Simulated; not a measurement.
Monolayer Be (flat triangular-type, P6/mmm in the vacuum cell, 1 atoms) is relaxed with DFT-PBE with PAW potentials. What in-plane lattice constant results?

a = 2.129 Å.

Electronic character: metallic. Work function: 4.83 eV.

The layer was typed in or built on a layer type; whether it exists free-standing was not checked. With one atom per cell it can only be flat. Symmetry was held in the PBE relaxation; its stability against distortions is not shown here.

Potentials: the later of the program's two PAW sets.
